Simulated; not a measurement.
The relaxed structure here is a generated cell of SiC: the first start was made by placing the elements on the sites of a structure type, and the end was not matched to a known phase here, so it may be hypothetical. Known forms of SiC include space group No. 186, 216.

One stationary structure of SiC. Space group P6₃/mmc (No. 194), NiAs type. Method: PBEsol (plane waves to 420 eV, PAW, scalar-relativistic).

```cif
data_C2Si2
_chemical_formula_sum 'Si2 C2'
_space_group_name_H-M_alt 'P63/mmc'
_space_group_IT_number 194
_space_group_name_Hall '-P 6c 2c'
_cell_length_a 2.85188
_cell_length_b 2.85188
_cell_length_c 4.73426
_cell_angle_alpha 90.000
_cell_angle_beta 90.000
_cell_angle_gamma 120.000
loop_
_atom_site_label
_atom_site_type_symbol
_atom_site_symmetry_multiplicity
_atom_site_Wyckoff_symbol
_atom_site_fract_x
_atom_site_fract_y
_atom_site_fract_z
_atom_site_occupancy
Si1 Si 2 a 0.00000 0.00000 0.00000 1
C1 C 2 d 0.66667 0.33333 0.25000 1
```

| Quantity | Value |
|---|---|
| Volume per atom | 8.34 Å³ |
| Band gap | zero (metallic) |
| Density of states at the Fermi level | about 0.12 states/eV/atom (0.05 eV Fermi–Dirac broadening, 19×19×10 k-mesh) |
| Shortest distances | C–Si 2.03 Å; Si–Si 2.37 Å; C–C 2.85 Å |
| k-mesh | 19×19×10 |

No spin polarisation in the result.

It was reached from a disturbed copy of a P4₂/mmc (No. 131) cell, against which it lies -0.41 eV/atom.
